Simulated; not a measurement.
SnSe$_{2}$ (R3m), relaxed with r²SCAN+D4 (plane waves, PAW): a = 3.782 Å, b = 3.782 Å, c = 18.358 Å, α = 90.00°, β = 90.00°, γ = 120.00°.

| Quantity | Value |
|---|---|
| ΔH_f (eV/atom) | -0.17 |

Task: The same phase is relaxed and computed with PBE+D3(BJ) in the same code. What are the cell and these values now?

Result: a = b = 3.8389 Å, c = 17.0906 Å, α = β = 90.00°, γ = 120.00°.

- ΔH_f (eV/atom) = -0.16

Constructed cells (a structure type filled with these elements, in neither database checked): SnSe2, R3m (Sn on 3a, Se on 3a, Se on 3a). All cells were relaxed under the symmetry of their starts (and spin orders); stability against distortions was not tested throughout. Scalar-relativistic: spin–orbit coupling is off unless named, which matters more the heavier the elements.

Potentials: the earlier of the program's two PAW sets. The files were generated under PBE; for other functionals the program regenerates the frozen cores, and for LDA and PBEsol the local potential too.

The program is a plane-wave DFT code.

Formation energies count from the lowest solids of the elements computed at the same level, not from gases.
